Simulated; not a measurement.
NaSnN:
```
CELL_PARAMETERS angstrom
      3.36663     0.00000     0.00000
     -1.68332     2.91559     0.00000
      0.00000     0.00000    11.01522
ATOMIC_POSITIONS crystal
  Sn 0.00000 0.00000 0.00095
  Sn 0.00000 0.00000 0.50095
  Na 0.33333 0.66667 0.24431
  Na 0.66667 0.33333 0.74431
  N  0.66667 0.33333 0.09938
  N  0.33333 0.66667 0.59938
```

Relaxed with PBE. Special points in fractions of this cell's reciprocal vectors: Γ (0.000, 0.000, 0.000); M (0.500, 0.000, 0.000); K (0.333, 0.333, 0.000); A (0.000, 0.000, 0.500); L (0.500, 0.000, 0.500); H (0.333, 0.333, 0.500).

List the band energies nearest the valence-band maximum at these points for PBE in a plane-wave PAW code.

In eV from the valence-band maximum; about four levels below and three above (degenerate sets whole), none deeper than 8.9 eV; points with the same levels are listed once.

```tsv
k	below	above
Γ	-0.77 -0.77 -0.77 -0.77 -0.29	0.92 2.37 5.09
M	-1.89 -1.89 -0.74 -0.58	1.40 1.99 4.64
K	-2.19 -2.19 -0.50 -0.07	2.42 2.42 3.68 3.68
A	-0.77 -0.77 -0.77 -0.77	1.80 1.80 5.41 5.41
L	-1.89 -1.89 -0.70 -0.70	1.75 1.75 4.61 4.61
H	-2.19 -2.19 -0.30 -0.30	2.34 2.34 3.82 3.82
```

Space group P6_3mc. The workflow started from an entry of the Crystallography Open Database (COD, 220 K). Its standing as an ambient phase is unchecked. The PBE relaxation kept the symmetry of its start; its stability against distortions is not shown here. Spin–orbit coupling is left out wherever it is not named.

Potentials: the later of the program's two PAW sets.
